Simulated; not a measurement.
In PBE in a plane-wave PAW code, Ca3PN in the anti-perovskite structure (Pm-3m) relaxes to a = 4.719 Å. P has 12 nearest neighbours from 3.34 Å (cuboctahedral); N has 6 nearest neighbours from 2.36 Å (octahedral). Against the elements it lies at -1.03 eV/atom, with no fitted shifts.

It is gapped at this level: 0.82 eV (direct). The valence maximum lies at Γ and the conduction minimum at Γ.

The workflow started from a Materials Project entry (that database holds measured and hypothetical structures alike); the Crystallography Open Database files this formula in space group No. 221, but the cells were not matched. Whether it is the stable phase at ambient conditions was not checked. The cell was relaxed with PBE under the symmetry of its start; its stability against distortions is not shown here. The references are the lowest solids computed at this level, not always the standard phases (solids in place of the gases).

Potentials: the later of the program's two PAW sets.
